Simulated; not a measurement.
Is this CaY stable against decomposition?

The calculation used DFT PBE, scalar-relativistic, plane waves, PAW. All cells share a 420 eV cutoff and Γ-centred k meshes spaced at most about 0.3 Å⁻¹ (about 0.25 or finer for metals, 2π included). No spin polarisation.

Energies over the elements count from the elements' standard structures at the same level, with no fitted energy shifts.

All energies are static (0 K, no zero-point motion).

The competitors are the elements and 2 reference phases of this chemical system (from databases or known types: Ca3Y, CaY), relaxed at the same level; other known phases may be missing.

The candidate was reached from: SbPt type (P6_3/mmc).

```
CELL_PARAMETERS angstrom
3.69375 0.00000 0.00000
-1.84687 3.19888 0.00000
0.00000 0.00000 12.31823
ATOMIC_POSITIONS crystal
Ca 0.00000 0.00000 0.00000
Ca 0.00000 0.00000 0.50000
Y 0.33333 0.66667 0.25000
Y 0.66667 0.33333 0.75000
```

Question: Into what would it decompose?

Answer: Its formation energy is 0.130 eV/atom. The lowest competing mixture at this composition is this:

```csv
phase,space group,source,share of atoms,ΔE_f (eV/atom)
Ca,-,element,0.5000,0.000
Y,-,element,0.5000,0.000
```

The mixture lies at 0.000 eV/atom, and the candidate lies 130 meV/atom above it. The candidate matches no cell in the subsets of the Crystallography Open Database and the Materials Project at hand. It is metastable at best. Whether it is a true minimum wasn't tested by phonons.
